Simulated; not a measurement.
This GdTlSe3 structure is the end of a relaxation. The cell was found from a structure generator's guess, not taken from experiment.

The calculation used DFT PBE, scalar-relativistic, plane waves, PAW. Cutoff 420 eV, Γ-centred mesh, Gaussian smearing, collinear spin.

```yaml
crystal:
  lattice:
    - [5.57118, 0.00000, 0.00000]
    - [0.00000, 5.57118, 0.00000]
    - [0.00000, 0.00000, 5.57118]
  atoms:
    - { symbol: Gd, position: [0.00000, 0.00000, 0.00000] }
    - { symbol: Tl, position: [0.50000, 0.50000, 0.50000] }
    - { symbol: Se, position: [0.50000, 0.00000, 0.00000] }
    - { symbol: Se, position: [0.00000, 0.50000, 0.00000] }
    - { symbol: Se, position: [0.00000, 0.00000, 0.50000] }
```

The zero of energy is the elements' standard structures at the same level; no fitted shifts are applied.

Problem. Find its symmetry and describe it.

Solution. Pm-3m (No. 221), the cubic perovskite type. Conventional cell: a = 5.571 Å. Gd is surrounded by 6 Se at 2.79 Å; Tl is surrounded by 12 Se at 3.94 Å (long contacts); Se is surrounded by 2 Gd at 2.79 Å, 4 Tl at 3.94 Å and 8 Se at 3.94 Å.

Problem. How far does it lie from the elements in energy?

Solution. −0.70 eV/atom. It lies below the elements, which doesn't yet make it stable against other compounds or structures.

Problem. Is it a metal?

Solution. Yes, bands cross the Fermi level on the 8×8×8 mesh.

Problem. Which magnetic moments does it keep?

Solution. 1.15 μB per atom net, the space between the atoms included; by site: Gd 6.8; Se -0.3 (×3) μB.

Problem. From what recipe could a structure generator have reached it?

Solution. One such recipe: species swapped into a database cell of La3SnC (Pm-3m, No. 221). Other recipes can lead to the same cell.

The last run used collinear spin, an 8×8×8 mesh for its 5-atom cell and Gaussian smearing of 0.10 eV. These runs have no spin–orbit coupling, which can matter for Tl. The reference form of Se is held partly by dispersion forces, which this level lacks. The magnetic state reached may not be the lowest. Symmetry constrained the relaxation, so the result can be a saddle point.

Wall-clock times with 5 atoms in the input, where recorded: PBE single point, 17 s; PBE cell relaxation (2 runs), 50 s to 2.4 min each. They ran on one thread of Intel Xeon Platinum 8259CL (Skylake/Cascade Lake). Launch command: `dft run input.yaml --threads 1 --pin off --max-ram 2048MiB --backend cpu --events-out ev --progress --plain --runs-dir out`. Each time covers all that its run computed. The hosts were shared with other jobs. The program was a development build.
